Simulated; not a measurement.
Values for one crystal, relaxed and computed with plane-wave PAW r²SCAN; other levels are named.

| Quantity | Result |
|---|---|
| Volume per atom | 15.23 Å³ |
| Electronic character | metallic (no gap) |
| Density of states at the Fermi level | 0.35 states/eV per atom (mean over ±0.08 eV) |
| Formation energy from the elements (no fitted shifts) | -0.19 eV/atom |

Q: Which of these materials gives this?
(A) ErGa3, Cu3Au type
(B) NbCo2, cubic Laves (MgCu2 type)
(C) ZnGa11Co4, P2/m (Pearson symbol mP16)
(D) TbGa2, P6/mmm (Ga on 2d, Tb on 1a)

A: C, ZnGa11Co4, P2/m (Pearson symbol mP16)

The workflow started from a Materials Project entry (that database holds measured and hypothetical structures alike); the Crystallography Open Database copy checked does not list it. With Zn and Ga taken as one species the cell has the higher symmetry P4_2/mnm, so it may be an ordered model of a mixed-site phase. Whether it is the stable phase at ambient conditions was not checked. Symmetry was held in the r²SCAN relaxation; whether a distortion lowers the energy is not shown. The run is not spin-polarised. The references are the lowest solids computed at this level, not always the standard phases. Spin–orbit coupling is left out wherever it is not named.

Potentials: the later of the program's two PAW sets.
